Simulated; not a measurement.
Field gradients at the nuclei in LiAu4Se4Cl4O12

The cell is a computed structure from the Materials Project (it need not be an observed phase).

```yaml
crystal:
  lattice:
    - [4.48472, 0.00000, 0.00000]
    - [-0.65233, 10.11290, 0.00000]
    - [-0.08411, -1.74983, 10.86014]
  atoms:
    - { symbol: Li, position: [0.03416, 0.36943, 0.45900] }
    - { symbol: Se, position: [0.28514, 0.85923, 0.72901] }
    - { symbol: Se, position: [0.79673, 0.70939, 0.08652] }
    - { symbol: Se, position: [0.21126, 0.29450, 0.91041] }
    - { symbol: Se, position: [0.73600, 0.12250, 0.27129] }
    - { symbol: Au, position: [0.99103, 0.57300, 0.80551] }
    - { symbol: Au, position: [0.01980, 0.99913, 0.99599] }
    - { symbol: Au, position: [0.99377, 0.42474, 0.19464] }
    - { symbol: Au, position: [0.02415, 0.99426, 0.49783] }
    - { symbol: Cl, position: [0.68762, 0.50151, 0.36182] }
    - { symbol: Cl, position: [0.30526, 0.49391, 0.64363] }
    - { symbol: Cl, position: [0.77157, 0.18994, 0.55614] }
    - { symbol: Cl, position: [0.28673, 0.80683, 0.44273] }
    - { symbol: O, position: [0.35733, 0.94451, 0.87683] }
    - { symbol: O, position: [0.30537, 0.35928, 0.06269] }
    - { symbol: O, position: [0.96678, 0.75464, 0.74483] }
    - { symbol: O, position: [0.93752, 0.16744, 0.92228] }
    - { symbol: O, position: [0.93295, 0.39266, 0.86641] }
    - { symbol: O, position: [0.08729, 0.82657, 0.06578] }
    - { symbol: O, position: [0.68524, 0.63852, 0.93689] }
    - { symbol: O, position: [0.02481, 0.25244, 0.27959] }
    - { symbol: O, position: [0.08964, 0.98775, 0.67883] }
    - { symbol: O, position: [0.05817, 0.60505, 0.13043] }
    - { symbol: O, position: [0.68762, 0.05651, 0.11820] }
    - { symbol: O, position: [0.96021, 0.00126, 0.31510] }
```

Atoms are numbered from 1 in the order listed; like atoms form one site, named after its first atom.

Method: Kohn–Sham DFT, PBE, plane waves and PAW, scalar-relativistic, 420 eV cutoff, Γ-centred 7×3×3 k-points, Fermi–Dirac smearing 0.05 eV.

Conventions: |V_zz| ≥ |V_yy| ≥ |V_xx|, η = (V_xx − V_yy)/V_zz, C_Q = eQV_zz/h.

Li-6: I = 1, Q = -0.8080 mb; 197Au: I = 3/2, Q = 547.0 mb; ³⁷Cl: I = 3/2, Q = -63.93 mb; ¹⁷O: I = 5/2, Q = -25.58 mb. Q values from Pyykkö, Mol. Phys. 116, 1328 (2018).

```csv
site,atoms (order as listed),first shell,V_zz (10²¹ V/m²),η,C_Q (MHz)
Li,1,"1 O at 2.13 Å, 3 Cl at 2.46–2.49 Å",-0.14,0.89,0.003
Se2,2,3 O at 1.73–1.77 Å,-30.0,0.08,–
Se3,3,3 O at 1.74–1.75 Å,-29.9,0.12,–
Se4,4,3 O at 1.74–1.76 Å,-29.6,0.11,–
Se5,5,3 O at 1.72–1.78 Å,-30.2,0.08,–
Au6,6,"3 O at 2.05–2.06 Å, 1 Cl at 2.35 Å",-4.30,0.26,-56.9
Au7,7,4 O at 2.05–2.06 Å; also 2 O at 3.22–3.25 Å,4.29,0.44,56.7
Au8,8,"3 O at 2.07–2.12 Å, 1 Cl at 2.37 Å",4.59,0.69,60.7
Au9,9,"2 O at 2.02–2.04 Å, 2 Cl at 2.30–2.35 Å",-10.33,0.32,-137
Cl10,10,"1 Au at 2.37 Å, 1 Li at 2.46 Å, angle 79°",22.7,0.20,-35.2
Cl11,11,"1 Au at 2.35 Å, 1 Li at 2.48 Å, angle 114°",24.4,0.26,-37.7
Cl12,12,"1 Au at 2.35 Å, 1 Li at 2.49 Å, angle 107°; also 1 Se at 3.10 Å",23.5,0.13,-36.3
Cl13,13,1 Au at 2.30 Å; also 1 Se at 3.11 Å,30.5,0.05,-47.1
O14,14,"1 Se at 1.73 Å, 1 Au at 2.06 Å, angle 122°; also 1 Au at 3.22 Å",14.11,0.86,-8.73
O15,15,"1 Se at 1.74 Å, 1 Au at 2.08 Å, angle 124°",13.91,0.80,-8.60
O16,16,"1 Se at 1.75 Å, 1 Au at 2.06 Å, angle 122°",14.44,0.95,-8.93
O17,17,"1 Se at 1.74 Å, 1 Au at 2.05 Å, angle 123°",14.94,0.96,-9.24
O18,18,"1 Se at 1.76 Å, 1 Au at 2.05 Å, angle 127°",15.57,0.88,-9.63
O19,19,"1 Se at 1.75 Å, 1 Au at 2.06 Å, angle 123°",15.11,0.95,-9.35
O20,20,"1 Se at 1.74 Å, 1 Au at 2.06 Å, angle 122°",14.05,0.88,-8.69
O21,21,"1 Se at 1.78 Å, 1 Au at 2.12 Å, 1 Li at 2.13 Å",13.97,0.80,-8.64
O22,22,"1 Se at 1.77 Å, 1 Au at 2.02 Å, angle 122°",14.57,0.97,-9.01
O23,23,"1 Se at 1.74 Å, 1 Au at 2.07 Å, angle 130°",15.81,0.82,-9.78
O24,24,"1 Se at 1.72 Å, 1 Au at 2.06 Å, angle 126°; also 1 Au at 3.25 Å",14.35,0.72,-8.87
O25,25,"1 Se at 1.76 Å, 1 Au at 2.04 Å, angle 119°",14.23,0.92,-8.80
```

At Se2, Se3, Se4 and Se5 V_zz stands upright on the plane through its three neighbours (within 5°) in each case. At Cl11 and Cl12 V_zz points along the shorter of its two bonds, to Au (within 3°) in each case. At Cl13 V_zz points along its bond to Au (within 2°).

Se has no stable isotope with a ground-state quadrupole moment in the table, so no C_Q is given.

With no gap above 0.1 eV, as in a metal, the gradients can converge slowly in k. Spin–orbit coupling is left out, which by the program's warning shifts gradients at and beside heavy atoms such as Au by some per cent, and by up to a factor of two. With these PAW files V_zz is typically within 2 to 3 % of all-electron values, but misses above 10 % occur on Li. Where η is near 1 the sign of V_zz means little.

Hardware: 2 threads of Arm Neoverse N1 (aarch64; 36 cores open to the job, memory cap 5.0 GiB, no GPU), a shared host with a load of 0.9 a core. Wall time 7.2 min, CPU time 14 min, peak memory 2.1 GiB.
